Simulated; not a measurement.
# Profile along the Cd–Cd line in ZrCd (space group P4/nmm)

ZrCd (space group P4/nmm)

```cif
data_Cd2Zr2
_chemical_formula_sum 'Zr2 Cd2'
_space_group_name_H-M_alt 'P 1'
_space_group_IT_number 1
_cell_length_a 3.14484
_cell_length_b 3.14484
_cell_length_c 8.82742
_cell_angle_alpha 90.000
_cell_angle_beta 90.000
_cell_angle_gamma 90.000
loop_
_space_group_symop_operation_xyz
  'x, y, z'
loop_
_atom_site_label
_atom_site_type_symbol
_atom_site_fract_x
_atom_site_fract_y
_atom_site_fract_z
_atom_site_occupancy
Zr1 Zr 0.00000 0.50000 0.87094 1
Zr2 Zr 0.50000 0.00000 0.12906 1
Cd1 Cd 0.00000 0.50000 0.38329 1
Cd2 Cd 0.50000 0.00000 0.61671 1
```

Fields along a shortest Cd–Cd line of a (001) plane (3.14 Å), from Cd to Cd, interpolated on the slice's grid (step about 0.1 Å). These are r2SCAN (plane waves to 500 eV, PAW, scalar-relativistic) values and carry that method's errors. k mesh 15×15×6. Near the nuclei the fields are pseudised (PAW); where an atom keeps semicore shells as valence, they peak there. This structure of ZrCd comes from the Materials Project and wasn't matched to a measured cell, so whether it has been observed is unchecked. ZrCd is run without spin polarisation. ZrCd was relaxed with its symmetry unable to fall.

```tsv
distance from Cd (Å)	valence electron density (e/Å³)	electron localisation function
0.00	26.46	x
0.31	17.50	x
0.63	5.03	0.49
0.94	0.79	0.27
1.26	0.23	0.18
1.57	0.16	0.24
1.88	0.23	0.18
2.20	0.79	0.27
2.51	5.03	0.49
2.83	17.50	x
3.14	26.46	x
```

x: too close to a nucleus for the ELF to mean much.

Density on the Cd–Cd line (3.14 Å) at its midpoint: 0.16 e/Å³. ELF at that point: 0.24.
